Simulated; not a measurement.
Here is the system:

FeCo$_{3}$:
```
FeCo3
1.0
    2.47241     0.00000     0.00000
    0.00000     2.47241     0.00000
    0.00000     0.00000     7.25114
Fe Co
1 3
Cartesian
  0.00000   0.00000   0.00000
  1.23620   1.23620   5.35960
  1.23620   1.23620   1.89154
  0.00000   0.00000   3.62557
```
The run is spin-polarised; directions of the spins, atom by atom: ↑ ↑ ↑ ↑.

This is the r²SCAN-relaxed structure.

Task: All from the unnamed program at the r²SCAN level (PAW), unless another level is named. Estimate the density of states at the Fermi level.

Result: 0.63 states/eV per atom (mean over ±0.08 eV).

Task: And the formation energy from the elements (no fitted shifts)?

Result: 0.001 eV/atom.

Space group P4/mmm. The workflow started from a Materials Project entry (that database holds measured and hypothetical structures alike); the Crystallography Open Database copy checked does not list it. Its standing as an ambient phase is unchecked. The r²SCAN relaxation kept the symmetry of its start; whether a distortion lowers the energy is not shown. Magnetic state: ferromagnetic, chosen from 4 collinear starts compared on coarse meshes (ties went to the first, and starts can fall back to one state), not a proven ground state. Other orbital occupations within this spin state were not tried. The references are the lowest solids computed at this level, not always the standard phases.

Potentials: the later of the program's two PAW sets.
